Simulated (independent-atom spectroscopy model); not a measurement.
Calculated thin-foil intensities (RBEB ionisation, xraylib yields and rates) for an ideal detector. Only a fixed set of main lines is modelled (Kα, Kβ; from Sc Lℓ, Lη, Lα, Lβ1-4,6,15, Lγ1-3; from Gd Mα and Mβ, which are rough), and Siegbahn partners within 80 eV are merged at their weighted mean. Lines under 0.5 % are left out. Conditions: 200 keV beam, spectrum up to 40 keV.

Q: Every element of the compound shows at least one peak. Which elements are present, and in what ratio?

```csv
energy (keV),relative intensity
1.792,1.5
1.876,0.52
2.042,38.3
2.124,15.8
2.196,2.5
3.313,72.0
3.335,3.8
3.590,8.3
3.606,1.3
3.768,100.0
4.029,45.1
4.101,18.5
4.173,0.79
4.302,13.3
4.572,6.1
4.829,3.9
15.691,6.8
15.775,12.9
17.662,3.2
27.202,9.5
27.472,17.6
30.978,5.0
31.704,1.0
```

In this model the signal per atom, relative to the largest, is 1.00 for the peak at 2.042, 0.940 for the peak at 3.313, 0.870 for the peak at 3.768.

A: K₂ZrTe₃. Assignments: 1.792 Zr Lℓ, 1.876 Zr Lη, 2.042 Zr Lα1,2, 2.124 Zr Lβ1, 2.196 Zr Lβ3,4, 3.313 K Kα1,2, 3.335 Te Lℓ, 3.590 K Kβ1,3, 3.606 Te Lη, 3.768 Te Lα1,2, 4.029 Te Lβ1, 4.101 Te Lβ3,4, 4.173 Te Lβ6, 4.302 Te Lβ2,15, 4.572 Te Lγ1, 4.829 Te Lγ2,3, 15.691 Zr Kα2, 15.775 Zr Kα1, 17.662 Zr Kβ1,3, 27.202 Te Kα2, 27.472 Te Kα1, 30.978 Te Kβ1,3, 31.704 Te Kβ2. Intensity over signal per atom gives Zr 38.3/1.00 ≈ 38, K 72.0/0.940 ≈ 77, Te 100.0/0.870 ≈ 110, in the ratio 1 : 2 : 3.
